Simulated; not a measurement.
CaIn₂:
```cif
data_Ca2In4
_chemical_formula_sum 'Ca2 In4'
_space_group_name_H-M_alt 'P 1'
_space_group_IT_number 1
_cell_length_a 4.96334
_cell_length_b 4.96334
_cell_length_c 7.80578
_cell_angle_alpha 90.000
_cell_angle_beta 90.000
_cell_angle_gamma 120.000
loop_
_space_group_symop_operation_xyz
  'x, y, z'
loop_
_atom_site_label
_atom_site_type_symbol
_atom_site_fract_x
_atom_site_fract_y
_atom_site_fract_z
_atom_site_occupancy
Ca1 Ca 0.00000 0.00000 0.75000 1
Ca2 Ca 0.00000 0.00000 0.25000 1
In1 In 0.33333 0.66667 0.95197 1
In2 In 0.66667 0.33333 0.04803 1
In3 In 0.66667 0.33333 0.45197 1
In4 In 0.33333 0.66667 0.54803 1
```

Relaxed with PBE.

### Question
Which orbitals make up the states near the Fermi level at the PBE level (PAW)?

### Answer
Within 0.5 eV of the Fermi level: In 5p 56 %, In 5s 16 %, Ca 4s 6 %, outside the projected shells 21 %. Projections are on Löwdin-orthogonalised atomic valence shells; empty p or d shells of many metals are not among them.

### Question
Tabulate the density of states.

### Answer
States/eV per cell of 6 atoms, in 0.25 eV bins, energy from the Fermi level.

| E (eV) | total | In 5p | In 5s | Ca 4s |
|---|---|---|---|---|
| -7.85 | 0.99 | 0.17 | 0.61 | 0.19 |
| -7.60 | 1.21 | 0.26 | 0.75 | 0.18 |
| -7.35 | 1.45 | 0.36 | 0.91 | 0.16 |
| -7.10 | 1.82 | 0.50 | 1.16 | 0.13 |
| -6.85 | 2.39 | 0.68 | 1.56 | 0.09 |
| -6.60 | 2.15 | 0.65 | 1.40 | 0.05 |
| -6.35 | 1.80 | 0.57 | 1.17 | 0.03 |
| -6.10 | 2.00 | 0.68 | 1.24 | 0.03 |
| -5.85 | 0.87 | 0.32 | 0.51 | 0.02 |
| -5.60 | 0.71 | 0.28 | 0.41 | 0.01 |
| -5.35 | 1.97 | 0.87 | 1.02 | 0.03 |
| -5.10 | 1.54 | 0.72 | 0.75 | 0.03 |
| -4.85 | 1.51 | 0.72 | 0.72 | 0.02 |
| -4.60 | 1.85 | 0.92 | 0.84 | 0.04 |
| -4.35 | 1.71 | 0.86 | 0.78 | 0.03 |
| -4.10 | 1.41 | 0.71 | 0.65 | 0.01 |
| -3.85 | 1.04 | 0.52 | 0.48 | 0.01 |
| -3.60 | 0.88 | 0.46 | 0.38 | 0.01 |
| -3.35 | 1.01 | 0.61 | 0.32 | 0.05 |
| -3.10 | 1.16 | 0.77 | 0.27 | 0.08 |
| -2.85 | 2.05 | 1.55 | 0.29 | 0.13 |
| -2.60 | 2.21 | 1.71 | 0.28 | 0.13 |
| -2.35 | 2.34 | 1.85 | 0.27 | 0.12 |
| -2.10 | 3.09 | 2.56 | 0.27 | 0.13 |
| -1.85 | 3.18 | 2.70 | 0.24 | 0.08 |
| -1.60 | 4.18 | 3.68 | 0.20 | 0.06 |
| -1.35 | 4.46 | 3.91 | 0.17 | 0.04 |
| -1.10 | 4.01 | 3.48 | 0.15 | 0.03 |
| -0.85 | 3.84 | 3.31 | 0.12 | 0.02 |
| -0.60 | 1.85 | 1.54 | 0.07 | 0.01 |
| -0.35 | 1.08 | 0.85 | 0.05 | 0.01 |
| -0.10 | 0.94 | 0.57 | 0.12 | 0.05 |
| 0.15 | 1.23 | 0.55 | 0.28 | 0.11 |
| 0.40 | 1.61 | 0.69 | 0.38 | 0.12 |
| 0.65 | 3.00 | 1.31 | 0.71 | 0.18 |
| 0.90 | 5.41 | 2.45 | 1.02 | 0.17 |
| 1.15 | 4.35 | 1.88 | 0.83 | 0.16 |
| 1.40 | 4.77 | 2.16 | 0.73 | 0.29 |
| 1.65 | 4.74 | 2.12 | 0.60 | 0.23 |
| 1.90 | 5.52 | 2.24 | 0.62 | 0.34 |
| 2.15 | 5.96 | 2.20 | 0.54 | 0.26 |
| 2.40 | 8.85 | 2.40 | 0.72 | 0.26 |
| 2.65 | 5.84 | 1.44 | 0.41 | 0.35 |
| 2.90 | 7.29 | 1.48 | 0.41 | 0.40 |
| 3.15 | 6.15 | 1.01 | 0.24 | 0.27 |

Space group P6_3/mmc. The first step of the workflow began from a Materials Project structure, measured or hypothetical; the Crystallography Open Database copy checked does not list it. Whether it is the stable phase at ambient conditions was not checked. Symmetry was held in the PBE relaxation; of distortions, only those at the zone centre were tested. Spin–orbit coupling is left out wherever it is not named.

Potentials: the later of the program's two PAW sets.
